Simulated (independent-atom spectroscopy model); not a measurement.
Calculated: angle-resolved photoelectron peak ratio of a uniform film on a substrate, with effective attenuation lengths from TPP-2M inelastic mean free paths (nominal band gaps) corrected for elastic scattering by the single-scattering albedo, Dirac-Hartree-Slater cross sections, magic-angle geometry in the dipole approximation. Angles are from the surface normal. Film Be (1.66 g/cm³) on InP (4.81 g/cm³), photon energy 1486.7 eV, peaks Be 1s (film) and In 3d5/2 (substrate).

Attenuation lengths: 3.12 nm for the film peak in the film, 2.49 nm for the substrate peak in the film and 1.98 nm in the substrate.

**Question.** The model is R = R∞·[1 − exp(−d/(L_f cos θ))]/exp(−d/(L_s cos θ)), with L_f and L_s the lengths of the film and substrate peaks in the film, and R∞ = 0.1303 the ratio of the two bulk signals. How thick is the film?

```
emission angle (°)  film/substrate ratio
                 0                 0.184
                10                 0.188
                20                 0.203
                30                 0.234
                40                 0.291
                45                 0.338
                50                 0.408
                55                 0.518
```

**Answer.** d = 2.4 nm. At normal emission 1 − exp(−d/L_f) = 0.536 and exp(−d/L_s) = 0.381, which gives R ≈ 0.184.
